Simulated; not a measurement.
Li2O (anti-fluorite), relaxed and computed with several functionals (plane waves, PAW). Much of their spread follows the volume that each gives.

```tsv
functional	V (Å³/atom)	B₀ by P(V) fit (GPa)
PBE	8.25	79.4
HSE06	7.94	88.4
PBEsol	8.01	82.9
LDA	7.56	93.9
r²SCAN	7.97	?
```

Q: Fit a straight line to ln B₀ against ln V and predict the withheld value.

A: Least squares on the 4 shown rows: ln B₀ = -1.95 × ln V + (8.493), with a scatter of 2 %. For r²SCAN this gives 85.2. The run itself gave 87.1, a miss about as large as the scatter.

All cells were relaxed under the symmetry of their starts (and spin orders); stability against distortions was not tested throughout.

Potentials: the later of the program's two PAW sets.

The program is a plane-wave DFT code.
